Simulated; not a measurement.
Sn:
```xyz
1
Lattice="2.9270 0.0000 0.0000 0.0000 2.9270 0.0000 0.0000 0.0000 26.0000" Properties=species:S:1:pos:R:3 pbc="T T F"
Sn     0.0000     0.0000    13.0000
```
Free-standing layer in the xy plane with vacuum along z and no interaction between images.

In-plane strain on the r²SCAN+D4-relaxed layer, atoms relaxed; r²SCAN+D4 (plane waves, PAW). Strained cells keep their symmetry and size, so buckling under compression is not allowed; words on stability below refer to the unstrained layer.

| strain x / y (%) | ΔE (meV/atom) | tension xx (N/m) | tension yy (N/m) | work function (eV) |
|---|---|---|---|---|
| -4 / -4 | 52.1 | -2.73 | -2.73 | 4.43 |
| -2 / -2 | 12.2 | -1.22 | -1.22 | 4.42 |
| -1 / 0 | 0.6 | -0.25 | -0.30 | 4.42 |
| 0 / 0 | 0.0 | 0.00 | 0.00 | 4.43 |
| 1 / 0 | ___ | ___ | ___ | ___ |
| 2 / 2 | 11.9 | 1.06 | 1.06 | 4.44 |
| 4 / 4 | ___ | ___ | ___ | ___ |

What belongs in the gaps?


- 1 / 0, ΔE (meV/atom): 0.6
- 1 / 0, tension xx (N/m): 0.25
- 1 / 0, tension yy (N/m): 0.31
- 1 / 0, work function (eV): 4.43
- 4 / 4, ΔE (meV/atom): 44.0
- 4 / 4, tension xx (N/m): 1.80
- 4 / 4, tension yy (N/m): 1.80
- 4 / 4, work function (eV): 4.44

Space group P4/mmm (flat square-type). The layer was typed in or built on a layer type; whether it exists free-standing was not checked. It is flat by the symmetry kept. The cell was relaxed with r²SCAN+D4 under the symmetry of its start; strain along x alone changes the tension along y more than that along x, so at this level the square cell is unstable against stretching along one axis while shrinking along the other. Its stability against buckling and other distortions is not shown here. The pairwise dispersion correction was not fitted to metals. Spin–orbit coupling is left out wherever it is not named.

Potentials: the later of the program's two PAW sets.
